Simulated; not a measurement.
Ca2RuO4:
```xyz
14
Lattice="6.2367 -2.6395 0.0000 6.2367 2.6395 0.0000 0.0000 0.0000 5.2808" Properties=species:S:1:pos:R:3 pbc="T T T"
Ca     8.1468     0.0000     0.0000
Ca     4.3266     0.0000     0.0000
Ca    10.5633     0.0000     2.6404
Ca     1.9101     0.0000     2.6404
Ru     0.0000     0.0000     0.0000
Ru     6.2367     0.0000     2.6404
O      4.1740     0.0000     2.6404
O      8.2995     0.0000     2.6404
O      2.0627     0.0000     0.0000
O     10.4107     0.0000     0.0000
O      6.2367     1.6727     3.6089
O      6.2367    -1.6727     1.6718
O      6.2367     0.9668     0.9686
O      6.2367    -0.9668     4.3122
```
The run started spin-polarised and ended ferromagnetic.

Relaxed with r²SCAN.

Problem. Map the valence electron density (e/Å³), cut off at 4 on the plane through (0.653, 0.653, 0.000) spanned by u = [1, 1, 0] and v = [1, -1, 0] in lattice vectors, from DFT-r²SCAN with PAW potentials.

Solution. x is the fraction of u, y of v (the angle between them is 90°; rows are the nearest grid lines); atoms in the plane: Ca at (0.00, 0.00), Ca at (0.50, 0.50), Ca at (0.19, 0.50), Ca at (0.69, 0.00), Ru at (0.35, 0.00), Ru at (0.85, 0.50), O at (0.01, 0.50), O at (0.51, 0.00), O at (0.18, 0.00), O at (0.68, 0.50).
```
|@@*. :@@@*::@@@@#.:%@%. .%@@@=      .*@@|
|@@+. :@@@+.:@@@@#.:#@#. .#@@@-      .+@@|
|@@-  .+@%-..#@@@+..=@=. .=@@#:       -@@|
|*=.   :=-. .-@@%:  :=:   :+*-.       .=*|
|             ...                        |
|                                        |
|                                        |
|                                ...     |
|..     ::.         ..    ...   .-=:.   .|
|==:   :+*-.       .==.   :=-. .-@@%:  :=|
|@@=. .=@@#:       -@@-  .+@%-..#@@@+..=@|
|@@#. .#@@@-      .+@@+. :@@@+.:@@@@#.:#@|
|@@#. .#@@@-      .+@@+. :@@@+.:@@@@#.:#@|
|@@=. .=@@#:       -@@-  .+@%-..#@@@+..=@|
|==:   :+*-.       .==.   :=-. .-@@%:  :=|
|..     ::.         ..    ...   .-=:.   .|
|                                ...     |
|                                        |
|                                        |
|             ...                        |
|*=.   :=-. .-@@%:  :=:   :+*-.       .=*|
|@@-  .+@%-..#@@@+..=@=. .=@@#:       -@@|
|@@+. :@@@+.:@@@@#.:#@#. .#@@@-      .+@@|
|@@*. :@@@*::@@@@#.:%@%. .%@@@=      .*@@|
```
Scale: ten equal steps from 0.058 (start of ' ') to 4.00 (end of '@'), in the order ' .:-=+*#%@'; x runs from 0.000 to 1.00, y from 0.000 (bottom) to 1.00 (top).

The density is the valence pseudo-density with augmentation charge, so density and ELF within about 1 Å of a nucleus are not all-electron values.

Space group Cmce. The first step of the workflow began from a Materials Project structure, measured or hypothetical; the Crystallography Open Database copy checked does not list it. COD files the formula under space group No. 61, so this cell is another polymorph or a model. Its standing as an ambient phase is unchecked. The cell was relaxed with r²SCAN under the symmetry of its start; whether a distortion lowers the energy is not shown. Magnetic state: ferromagnetic, the only order run, not a proven ground state. Other orbital occupations within this spin state were not tried. No Hubbard U is applied.

Potentials: the later of the program's two PAW sets.
